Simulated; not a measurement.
A starting guess for PtC:

```yaml
crystal:
  lattice:
    - [0.00000, 2.42565, 2.42565]
    - [2.42565, 0.00000, 2.42565]
    - [2.42565, 2.42565, 0.00000]
  atoms:
    - { symbol: Pt, position: [0.00000, 0.00000, 0.00000] }
    - { symbol: C, position: [0.25000, 0.25000, 0.25000] }
```

Question: What pressure does r²SCAN (plane waves, PAW) find here?

Answer: -18.3 GPa.

Question: Cell and atoms are relaxed under the start's symmetry. What changes?

Answer: The volume shrinks by 9.4 % and the energy changes by -85 meV/atom; space group F-43m. Structure at the end of this first relaxation, on a coarse k-mesh:
```yaml
crystal:
  lattice:
    - [0.00000, 2.34678, 2.34678]
    - [2.34678, 0.00000, 2.34678]
    - [2.34678, 2.34678, 0.00000]
  atoms:
    - { symbol: Pt, position: [0.00000, 0.00000, 0.00000] }
    - { symbol: C, position: [0.25000, 0.25000, 0.25000] }
```

The start of the workflow was typed in or built on a structure type; neither database checked (COD, Materials Project) lists it. Whether it is the stable phase at ambient conditions was not checked. The cell was relaxed with r²SCAN under the symmetry of its start; whether a distortion lowers the energy is not shown. No spin polarisation was allowed. Its formation energy is positive at this level, so the cell may be metastable or incomplete. Scalar-relativistic: spin–orbit coupling is off unless named, which matters more the heavier the elements.

Potentials: the earlier of the program's two PAW sets. The files were generated under PBE; for other functionals the program regenerates the frozen cores, and for LDA and PBEsol the local potential too.
